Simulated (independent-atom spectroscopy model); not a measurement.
Simulated: specular X-ray reflectivity by Parratt recursion with Névot-Croce roughness and Henke factors; no beam divergence or background; θ is the grazing angle of incidence, not 2θ. Photon energy 8047.8 eV (λ = 1.5406 Å).

Q: A film of IrO₂ lies on GaN (density 6.15 g/cm³, roughness 0.3 nm). What thickness, density and surface roughness give this curve?

(θ (°), log₁₀ R): (0.100, -0.02), (0.150, -0.03), (0.200, -0.04), (0.250, -0.05), (0.300, -0.07), (0.350, -0.11), (0.400, -0.21), (0.450, -0.39), (0.500, -0.76), (0.550, -1.39), (0.600, -1.94), (0.650, -1.76), (0.700, -1.68), (0.750, -1.79), (0.800, -2.04), (0.850, -2.47), (0.900, -2.97), (0.950, -2.92), (1.000, -2.68), (1.050, -2.60), (1.100, -2.66), (1.150, -2.86), (1.200, -3.23), (1.250, -3.76), (1.300, -3.87), (1.350, -3.52), (1.400, -3.34), (1.450, -3.33), (1.500, -3.45), (1.550, -3.71), (1.600, -4.19), (1.650, -4.83), (1.700, -4.47), (1.750, -4.10), (1.800, -3.96), (1.850, -3.98), (1.900, -4.14), (1.950, -4.47), (2.000, -5.11), (2.050, -5.89), (2.100, -5.01), (2.150, -4.66), (2.200, -4.55), (2.250, -4.59), (2.300, -4.78), (2.350, -5.17), (2.400, -6.03), (2.450, -6.50), (2.500, -5.50), (2.550, -5.20), (2.600, -5.11), (2.650, -5.18), (2.700, -5.39), (2.750, -5.80), (2.800, -6.61), (2.850, -6.56), (2.900, -5.96), (2.950, -5.72), (3.000, -5.66), (3.050, -5.74)

A: The curve was made with thickness 11.1 nm, density 11.38 g/cm³ and roughness 0.5 nm. In a fit the fringe spacing fixes the thickness, the fringe contrast, and the critical angle where the film's is the higher one, the density, and the decay at high angle the roughness. Three successive clear minima on this grid, from 2.05° to 2.8°, give λ/(2Δsin θ) ≈ 12 nm without a refraction correction.
